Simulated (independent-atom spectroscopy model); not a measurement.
# X-ray reflectivity of SrTiO₃ / Si

Calculated: specular X-ray reflectivity by Parratt recursion with Névot-Croce roughness and Henke factors; no beam divergence or background; θ is the grazing angle of incidence, not 2θ. Photon energy 8047.8 eV; layers from the top.

```tsv
layer	density (g/cm³)	thickness (nm)	roughness of its top (nm)
SrTiO₃	4.4	1.73	0.21
Si	2.33	substrate	0.58
```

(θ (°), log₁₀ R): (0.100, -0.01), (0.150, -0.02), (0.200, -0.05), (0.250, -0.78), (0.300, -1.26), (0.350, -1.57), (0.400, -1.80), (0.450, -1.98), (0.500, -2.14), (0.550, -2.27), (0.600, -2.40), (0.650, -2.51), (0.700, -2.61), (0.750, -2.71), (0.800, -2.81), (0.850, -2.90), (0.900, -2.99), (0.950, -3.07), (1.000, -3.16), (1.050, -3.24), (1.100, -3.32), (1.150, -3.40), (1.200, -3.48), (1.250, -3.56), (1.300, -3.64), (1.350, -3.72), (1.400, -3.80), (1.450, -3.88), (1.500, -3.96), (1.550, -4.04), (1.600, -4.12), (1.650, -4.19), (1.700, -4.27), (1.750, -4.35), (1.800, -4.42), (1.850, -4.49), (1.900, -4.57), (1.950, -4.63), (2.000, -4.70), (2.050, -4.77), (2.100, -4.83), (2.150, -4.89), (2.200, -4.94), (2.250, -5.00), (2.300, -5.05), (2.350, -5.10), (2.400, -5.14), (2.450, -5.19), (2.500, -5.23), (2.550, -5.27), (2.600, -5.31), (2.650, -5.35), (2.700, -5.39), (2.750, -5.43), (2.800, -5.46), (2.850, -5.50), (2.900, -5.54), (2.950, -5.57), (3.000, -5.61), (3.050, -5.65)

The reflectivity stays below one half from 0.25° on. Away from its ends the grid shows no minima deeper than 0.02 in log₁₀ R, and log₁₀ R is -5.6 at 3.05°.
